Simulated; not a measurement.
# Polymorphs of FeNi

10 relaxations of FeNi ended in 7 distinct structures. All values below come from PBE (plane waves to 420 eV, PAW, scalar-relativistic).

| # | space group | Pearson | type | E − E(lowest) (eV/atom) | V (Å³/atom) | coordination | runs ending here | spin order |
|---|---|---|---|---|---|---|---|---|
| 1 | Fdd2 | oF32 | – | 0.00 | 11.38 | – | 1 | ferromagnetic |
| 2 | P6₃/mmc | hP4 | sites of NiAs, but close-packed (double hcp stacking) | 0.01 | 11.31 | Fe 12 (anticuboctahedral), Ni 12 (cuboctahedral) | 2 | ferromagnetic |
| 3 | Pbcm | oP8 | – | 0.01 | 11.46 | – | 1 | ferromagnetic |
| 4 | P6₃/mmc | hP8 | – | 0.02 | 11.32 | – | 2 | ferromagnetic |
| 5 | I4₁/amd | tI16 | – | 0.03 | 11.45 | – | 1 | ferromagnetic |
| 6 | Fd-3m | cF16 | AFLOW prototype AB_cF16_227_a_b (B32, as in NaTl) | 0.03 | 11.41 | – | 2 | ferromagnetic |
| 7 | Pmmn | oP4 | – | 0.03 | 11.36 | – | 1 | ferromagnetic |

Coordination numbers (neighbours up to the widest gap in distance over summed covalent radii, below 1.35; n+m marks a second, longer set). All are gapless at this level. Fdd2, oF32, ferromagnetic is the lowest of the structures calculated here.

```cif
data_Fe16Ni16
_chemical_formula_sum 'Fe16 Ni16'
_space_group_name_H-M_alt 'Fdd2'
_space_group_IT_number 43
_space_group_name_Hall 'F 2 -2d'
_cell_length_a 8.28964
_cell_length_b 8.60508
_cell_length_c 5.10300
_cell_angle_alpha 90.000
_cell_angle_beta 90.000
_cell_angle_gamma 90.000
loop_
_space_group_symop_operation_xyz
  'x, y, z'
  '-x, -y, z'
  '-x+1/4, y+3/4, z+3/4'
  'x+1/4, -y+3/4, z+3/4'
  'x, y+1/2, z+1/2'
  '-x, -y+1/2, z+1/2'
  '-x+1/4, y+1/4, z+1/4'
  'x+1/4, -y+1/4, z+1/4'
  'x+1/2, y, z+1/2'
  '-x+1/2, -y, z+1/2'
  '-x+3/4, y+3/4, z+1/4'
  'x+3/4, -y+3/4, z+1/4'
  'x+1/2, y+1/2, z'
  '-x+1/2, -y+1/2, z'
  '-x+3/4, y+1/4, z+3/4'
  'x+3/4, -y+1/4, z+3/4'
loop_
_atom_site_label
_atom_site_type_symbol
_atom_site_symmetry_multiplicity
_atom_site_Wyckoff_symbol
_atom_site_fract_x
_atom_site_fract_y
_atom_site_fract_z
_atom_site_occupancy
Fe1 Fe 16 b 0.11999 0.15977 0.61496 1
Ni1 Ni 16 b 0.12595 0.16307 0.11909 1
```
(The calculation used a cell of 8 atoms; values per cell refer to that cell.)

Probably no minimum, since a slightly shaken restart fell lower: I4₁/amd, tI16, ferromagnetic (by 0.03 eV/atom, to Fdd2). Each run could gain symmetry but not lose that of its start, so entries can be saddle points. All of these are generated cells (placed on structure types, drawn at random, substituted or restacked) that were not matched to a known phase here. Each structure is listed in the lowest spin state found for it. The known ordered phase of FeNi, tetrataenite (L1₀, P4/mmm), is not among these, so the lowest entry is not to be taken as the ground state. Energies are at zero temperature and pressure, without zero-point motion. Each cell has its own k-point mesh; energy differences are given only to the digits this allows. Spin states reached: ferromagnetic; spin orders were not searched systematically.
